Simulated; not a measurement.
## Structure search for TiV₃O₈

Theory: DFT PBE, scalar-relativistic, plane waves, PAW. Settings: cutoff 420 eV, Γ-centred meshes spaced at most about 0.3 Å⁻¹, and about 0.25 Å⁻¹ or finer for metals (2π included), Gaussian smearing. Spin is collinear.

The zero of energy is the elements' standard structures at the same level (O₂ as a molecule); no fitted shifts are applied.

These are static total energies at zero pressure. Only the structures computed here compete, so a lower one can exist. For metals, differences of a few meV/atom aren't resolved. In such compounds of Ti and V a zero gap at this level may well be an artefact, since no Hubbard U is applied. The magnetic state reached may not be the lowest.

Invented guesses were relaxed alike, and ends that match in structure, energy and magnetic state were merged. ΔE counts from the first row. Coordination counts O atoms around Ti and V (those within 1.25 times the shortest such distance or 1.15 times the sum of covalent radii, 1.27 where that leaves under three; a plus sign parts nearer from farther groups; a slash parts the counts of unlike sites). The ends were matched against large subsets of the Crystallography Open Database and the Materials Project, so a missing match doesn't prove that a structure is unreported.

| # | reached from | type and space group | atoms | Å³/atom | coordination | ΔE (meV/atom) | gap on mesh (eV) | moments | in databases |
| --- | --- | --- | --- | --- | --- | --- | --- | --- | --- |
| 1 | Ti and V ordered on rutile sites | Imm2 (No. 44) | 12 | 10.2 | Ti 6, V 6 | 0 | 0.00 | parallel, 0.8 μB | no match |
| 2 | Ti and V ordered on rutile sites | Cmmm (No. 65) | 12 | 10.1 | Ti 6, V 6 | 3 | 0.00 | parallel, 0.8 μB | no match |
| 3 | Ti and V ordered on rutile sites | Immm (No. 71) | 12 | 10.1 | Ti 6, V 6 | 5 | 0.00 | parallel, 0.8 μB | no match |
| 4 | V/Ti ordered on a cell of VO2 | Pm (No. 6) | 12 | 11.1 | Ti 6, V 5+1/6 | 35 | 0.00 | parallel, 0.8 μB | no match |

The first two are tied within the noise. The first: Space group Imm2 (No. 44), orthorhombic, a = 6.493 Å, b = 6.510 Å, c = 5.779 Å. Ti is surrounded by 2 O at 1.86 Å, 4 O at 2.00–2.07 Å and 2 V at 2.88–2.90 Å; around V on its first site lie 2 O at 1.83 Å, 4 O at 1.94–2.04 Å and 2 Ti at 2.88–2.90 Å; around V on its second site lie 6 O at 1.85–2.01 Å; V on its third site is surrounded by 6 O at 1.87–2.01 Å; O on its first site is surrounded by 1 Ti at 1.86 Å and 2 V at 1.94–2.04 Å; 3 more sites not described. Its energy over the elements is −2.50 eV/atom. It lies below the elements, which doesn't yet make it stable against other compounds or structures. An observed structure of this formula, if there is one, may be missing.

```
Ti V O
1.0
    -3.24662    3.25497    2.88927
     3.24662   -3.25497    2.88927
     3.24662    3.25497   -2.88927
Ti V O
1 3 8
Direct
  0.76583 0.76583 0.00000
  0.26738 0.26738 0.00000
  0.00824 0.50824 0.50000
  0.51562 0.01562 0.50000
  0.99597 0.19682 0.20085
  0.43712 0.74367 0.69346
  0.48889 0.69045 0.20156
  0.05021 0.74367 0.30655
  0.94675 0.24453 0.70223
  0.54230 0.24453 0.29777
  0.48889 0.28733 0.79844
  0.99597 0.79511 0.79915
```

The second: Space group Cmmm (No. 65), orthorhombic, a = 6.485 Å, b = 6.520 Å, c = 5.749 Å. Around Ti lie 6 O at 1.96–2.00 Å and 2 V at 2.87 Å; around V on a site of symmetry mm2 lie 6 O at 1.92–1.95 Å and 2 V at 2.80–2.94 Å; V on a site of symmetry mmm is surrounded by 6 O at 1.91–1.95 Å and 2 Ti at 2.87 Å; around O on a site of symmetry m lie 2 V at 1.91–1.95 Å and 1 Ti at 1.96 Å; 2 more sites not described. Counting O atoms around Ti and V, the first and the second both have Ti 6, V 6. Cells relaxed within their symmetry can be saddle points.

```
Ti V O
1.0
     3.24252   -3.26000    0.00000
     3.24252    3.26000    0.00000
     0.00000    0.00000    5.74871
Ti V O
1 3 8
Direct
  0.50000 0.50000 0.50000
  0.00000 0.00000 0.75609
  0.00000 0.00000 0.24391
  0.50000 0.50000 0.00000
  0.69949 0.69949 0.75618
  0.69949 0.69949 0.24382
  0.30051 0.30051 0.75618
  0.30051 0.30051 0.24382
  0.20117 0.79883 0.00000
  0.19264 0.80736 0.50000
  0.79883 0.20117 0.00000
  0.80736 0.19264 0.50000
```

Some candidate types were left out of the draw beforehand, so a known form may be missing.
